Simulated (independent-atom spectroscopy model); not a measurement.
Calculated thin-foil intensities (RBEB ionisation, xraylib yields and rates) for an ideal detector. Only a fixed set of main lines is modelled (Kα, Kβ; from Sc Lℓ, Lη, Lα, Lβ1-4,6,15, Lγ1-3; from Gd Mα and Mβ, which are rough), and Siegbahn partners within 80 eV are merged at their weighted mean. Lines under 0.5 % are left out. Conditions: 300 keV beam, spectrum up to 20 keV.

**Question.** Every element of the compound shows at least one peak. Which elements are present, and in what ratio?

| energy (keV) | relative intensity |
| --- | --- |
| 0.183 | 10.5 |
| 2.307 | 100.0 |
| 2.464 | 6.2 |
| 4.993 | 1.4 |
| 5.633 | 35.3 |
| 6.196 | 2.4 |
| 6.206 | 15.7 |
| 6.317 | 3.4 |
| 6.587 | 5.9 |
| 7.183 | 2.7 |
| 7.482 | 1.4 |

In this model the signal per atom, relative to the largest, is 0.297 for the peak at 0.183, 0.946 for the peak at 2.307, 1.00 for the peak at 5.633.

**Answer.** SmBS₃. Assignments: 0.183 B Kα1,2, 2.307 S Kα1,2, 2.464 S Kβ1,3, 4.993 Sm Lℓ, 5.633 Sm Lα1,2, 6.196 Sm Lβ4, 6.206 Sm Lβ1, 6.317 Sm Lβ3, 6.587 Sm Lβ2,15, 7.183 Sm Lγ1, 7.482 Sm Lγ2,3. Intensity over signal per atom gives B 10.5/0.297 ≈ 35, S 100.0/0.946 ≈ 110, Sm 35.3/1.00 ≈ 35, in the ratio 1 : 3 : 1.
